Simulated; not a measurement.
In plane-wave PAW r²SCAN, Sc in the dhcp (α-La type) structure (P6_3/mmc) relaxes to a = 3.313 Å, c = 10.532 Å. Sc on 2a has 12 nearest neighbours from 3.25 Å (cuboctahedral); Sc on 2c has 12 nearest neighbours from 3.25 Å (anticuboctahedral).

Electronic character: metallic (no gap).

An equation-of-state fit gives a bulk modulus of 53.4 GPa.

The start of the workflow was typed in or built on a structure type. Its sites differ from those of the usual phase in this space group: another stacking or structure type. The cell was relaxed with r²SCAN under the symmetry of its start; its stability against distortions is not shown here. No spin polarisation was allowed. Axis ratios of metals converge slowly with the k-mesh, so a and c are less sure than the volume.

Potentials: the earlier of the program's two PAW sets. The files were generated under PBE; for other functionals the program regenerates the frozen cores, and for LDA and PBEsol the local potential too.
